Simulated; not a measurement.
Does relaxation matter for the field gradients of BaTiO3 with Sc replacing Ba?

Start: a supercell of BaTiO3 (cubic perovskite type, Pm-3m) built from a refined structure from the COD, with all atoms left at the host's positions.

Space group Im-3m (No. 229); a = 8.0120 Å.

| site | Wyckoff | site symmetry | x | y | z |
| --- | --- | --- | --- | --- | --- |
| Sc | 2a | m-3m | 0.5000 | 0.5000 | 0.5000 |
| Ba | 6b | 4/mm.m | 0.5000 | 0.5000 | 0.0000 |
| Ti | 8c | .-3m | 0.2500 | 0.2500 | 0.2500 |
| O | 24h | m.m2 | 0.5000 | 0.2500 | 0.2500 |

One atom of each set is listed; the run and its k-mesh use a cell of 20 atoms with edges of 6.94, 6.94, 6.94 Å.

All values are calculated (DFT, PBE, plane waves and PAW, scalar-relativistic, collinear spin, 420 eV cutoff, Γ-centred 3×3×3 k-points, Fermi–Dirac smearing 0.01 eV), not measured. Start moments as typed (μB): 1 on each Sc, none on the rest.

The largest force at the start is 0.66 eV/Å. Relaxing the ions at fixed cell moves them by 0.069 Å at most (atom 10, O) and 0.054 Å rms. End positions:

Sc (0.5000, 0.5000, 0.5000)
Ba (0.5000, 0.5000, 0.0000)
Ti (0.2500, 0.2500, 0.2500)
O (0.5000, 0.2561, 0.2561)

```
site  moved (Å)          first shell before           first shell after  V_zz before (10²¹ V/m²)  η before
  Sc      0.000              12 O at 2.83 Å              12 O at 2.76 Å                     0.00         –
  Ba      0.000              12 O at 2.83 Å         12 O at 2.83–2.90 Å                    -1.58      0.00
  Ti      0.000               6 O at 2.00 Å               6 O at 2.00 Å                     0.38      0.00
   O      0.069  2 Ti at 2.00 Å, angle 180°  2 Ti at 2.00 Å, angle 176°                    -2.27      0.11
```

(1) What are V_zz and η after the relaxation?

Answers

(1) 

| site | V_zz after | η after | change of V_zz |
| --- | --- | --- | --- |
| Sc | 0.00 | – | 0.00 |
| Ba | -5.91 | 0.00 | -4.33 |
| Ti | -0.82 | 0.00 | -1.20 |
| O | -2.05 | 0.12 | +0.22 |

The largest change of V_zz is on Ba, from -1.58 to -5.91. In per cent, |V_zz| changes by -10 on O (all sites that start above 2). V_zz changes sign on Ti (same axis).

The defect repeats with the cell of 20 atoms, so it feels its images: sites between two images don't show the values beside a lone defect, and zeros or small values of η there can come from the images' arrangement. O carries a gradient in the pure host already, so the values there aren't the defect's effect alone. This high-symmetry form of BaTiO3 is unstable when cold, to polar off-centring of Ti. The symmetry of the cell holds that distortion back, wholly or in part, and it would change the field gradients, the more the larger the distortion. The defect cell has no gap above 0.1 eV on its mesh, so the values can hang on the smearing and the k-mesh. Without spin–orbit coupling (the program notes it for Ba) the gradients can shift by some per cent, and by up to a factor of two, as the program warns.
Before: The run lost most of its start moments on Sc; a state with other moments may lie lower. The neighbours have not yet relaxed around the defect (largest force 0.66 eV/Å), so a real crystal will differ.
After: The relaxation keeps the site symmetry m-3m of the start, so the impurity can't leave its site; a distortion that would localise the partly filled state isn't explored. The run lost the sense of its start on Sc, where the moments end reversed; a state with other moments may lie lower.

Timing: of two timed runs behind this (inputs of 20 atoms), the shorter took 30 s of wall time and the longer 69 s, on one thread of Arm Neoverse V2. Launch command: `dft run input.yaml --threads 1 --pin off --max-ram 3072MiB --backend cpu --events-out ev --progress --plain --runs-dir out`. The machines were shared with other jobs. The program was a development build.
